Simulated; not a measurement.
One starting cell of AlNi₃ (a database structure of AlNi3 (Materials Project)) was relaxed twice with the program (plane waves, PAW, scalar-relativistic): with PBEsol at 420 eV and with PBE at 420 eV. The PBEsol result:

```xyz
4
Lattice="3.5192 0.0000 0.0000 0.0000 3.5192 0.0000 0.0000 0.0000 3.5192" Properties=species:S:1:pos:R:3 pbc="T T T"
Al     0.0000     0.0000     0.0000
Ni     0.0000     1.7596     1.7596
Ni     1.7596     0.0000     1.7596
Ni     1.7596     1.7596     0.0000
```

```csv
quantity,PBEsol,PBE
space group,Pm-3m,Pm-3m
volume (Å³/atom),10.90,11.34
a (Å),3.519,3.567
"gap (eV, no spin-orbit coupling)",0.00,0.00
spin order,ferromagnetic,ferromagnetic
net moment (μB/atom),0.16,0.18
```

Both levels end in the same structure; PBE's volume is 4.1 % larger. Neither column is exact.

Spin states reached: ferromagnetic; spin orders were not searched systematically.

The run could not lose the symmetry of its start.

All atoms sit on sites fixed by symmetry, so only the cell could relax.

The program is a code for electronic structure.
